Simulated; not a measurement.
Polymorphs of TaP, each relaxed with PBEsol (plane waves, PAW):

A: I4_1md
a = 3.3101 Å, b = 3.3101 Å, c = 11.2766 Å, α = 90.00°, β = 90.00°, γ = 90.00°

| atom | site | symmetry | x | y | z |
|---|---|---|---|---|---|
| Ta | 4a | 2mm. | 0.0000 | 0.0000 | 0.9994 |
| P | 4a | 2mm. | 0.0000 | 0.0000 | 0.4166 |

B: P-6m2
a = b = 3.283 Å, c = 3.317 Å, α = β = 90.00°, γ = 120.00°

| atom | site | symmetry | x | y | z |
|---|---|---|---|---|---|
| Ta | 1e | -6m2 | 0.6667 | 0.3333 | 0.0000 |
| P | 1b | -6m2 | 0.0000 | 0.0000 | 0.5000 |

Question: Rank these by energy per atom at 0 K (lowest first), as PBEsol gives it.

Answer: A (+0 meV/atom), B (+7 meV/atom)

Standing as an ambient phase not checked: A; B. All cells were relaxed under the symmetry of their starts (and spin orders); stability against distortions was not tested throughout. Rows with no word on spin ran without spin polarisation. Spin–orbit coupling is left out wherever it is not named.

Energies hold the estimated change up to a 700 eV cutoff; steps of a few meV lie near the error of the meshes.

Potentials: the earlier of the program's two PAW sets. The files were generated under PBE; for other functionals the program regenerates the frozen cores, and for LDA and PBEsol the local potential too.
